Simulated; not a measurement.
The computed numbers are results of PBEsol, scalar-relativistic (no spin polarisation) in a plane-wave PAW code at 600 eV, 8×8×4 k-mesh, Gaussian smearing of 0.05 eV; PAW files: the program's generated set soft_2.

A crystal of composition XAs, relaxed at this level of theory, gives this pattern between 10° and 80°.

Cu Kα1 powder pattern (kinematic, no thermal factors).
| 2θ (°) | relative intensity |
| --- | --- |
| 22.85 | 12 |
| 23.25 | 56 |
| 25.95 | 13 |
| 32.83 | 100 |
| 40.86 | 37 |
| 42.08 | 3 |
| 46.68 | 8 |
| 47.33 | 11 |
| 47.54 | 9 |
| 49.04 | 2 |
| 52.78 | 13 |
| 53.37 | 26 |
| 60.10 | 1 |
| 63.74 | 20 |
| 64.44 | 8 |
| 65.68 | 2 |
| 68.83 | 6 |
| 69.33 | 25 |
| 74.40 | 7 |
| 75.24 | 1 |
| 77.73 | 9 |
| 79.02 | 3 |

Which lattice and cell does the pattern come from?

Hexagonal, space group P6_3/mmc (No. 194), a = 4.414 Å, b = 4.414 Å, c = 7.777 Å, α = 90.00°, β = 90.00°, γ = 120.00°. The line positions fix the lattice at most, not the space group, and lines under 1 % of the strongest aren't listed; this is the group of the computed cell.

The calculation on XAs, where X is one element, gave:

```
Band gap                                              : zero (semimetal)
Density of states at the Fermi level                  : about 0.003 states/(eV·atom) (so small a value isn't resolved on this mesh)
f electrons (orthogonalised atomic orbitals)          : X 0.44
Formation energy from the elements (0 K, uncorrected) : -1.25 eV/atom
Bulk modulus (Birch–Murnaghan)                        : 59 GPa
```

Sites: X on 2a, As on 2c.

Which element is X?
A. Ac
B. Fr
C. Th
D. Ra

A. X is Ac, so the compound is AcAs.

This is a trial structure made by placing the elements on a prototype's sites, so it needn't be the stable form.

No spin–orbit coupling, a notable omission for heavy elements.

Wall-clock times with 4 atoms in the input, where recorded: PBEsol fixed-volume relaxation (4 runs), 23 to 45 s each; PBEsol single point, 54 s. They ran on 4 threads of Arm Neoverse N1. Launch command: `dft run input.yaml --threads 4 --pin off --max-ram 4096MiB --backend cpu --events-out ev --progress --plain --runs-dir out`. The times give a sense of scale, and aren't a controlled comparison. The hosts were shared, so the times are rough. The program was a development build.
